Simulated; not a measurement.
YbAs:
```
CELL_PARAMETERS angstrom
      0.00000     2.84755     2.84755
      2.84755     0.00000     2.84755
      2.84755     2.84755     0.00000
ATOMIC_POSITIONS crystal
  Yb 0.00000 0.00000 0.00000
  As 0.50000 0.50000 0.50000
```

Relaxed with PBEsol. Special points in fractions of this cell's reciprocal vectors: Γ (0.000, 0.000, 0.000); X (0.500, 0.000, 0.500); U (0.625, 0.250, 0.625); K (0.375, 0.375, 0.750); L (0.500, 0.500, 0.500); W (0.500, 0.250, 0.750).

List the band energies nearest the Fermi level at these points for the unnamed program at the PBEsol level (PAW).

In eV from the Fermi level; about four levels below and three above (degenerate sets whole), none deeper than 8.9 eV; points with the same levels are listed once.

| k | below | above |
|---|---|---|
| Γ | -0.35 -0.31 -0.31 -0.31 | 1.59 1.59 1.59 |
| X | -0.36 -0.36 -0.36 -0.27 | 0.42 0.42 0.63 |
| U | -0.36 -0.33 -0.27 -0.05 | 2.52 5.75 6.14 |
| L | -0.36 -0.36 -0.30 -0.28 | 4.70 5.77 5.84 5.84 |
| W | -0.35 -0.35 -0.27 -0.22 | 4.31 4.31 4.84 |

Space group Fm-3m (rock salt). The workflow started from an entry of the Crystallography Open Database (COD). Whether it is the stable phase at ambient conditions was not checked. The cell was relaxed with PBEsol under the symmetry of its start; its stability against distortions is not shown here. The workflow began spin-polarised and lost its moments, so these are the levels of a non-magnetic state, which may lie above a magnetic one. Real YbAs holds mostly trivalent Yb with local 4f moments. The 4f shell is in the valence. No Hubbard U is applied, and the flat 4f bands just below the Fermi level are a result of this treatment, not a guide to measured 4f energies; spin–orbit coupling would split them by more than their spread here. Scalar-relativistic: spin–orbit coupling is off unless named, which matters more the heavier the elements.

Potentials: the later of the program's two PAW sets.
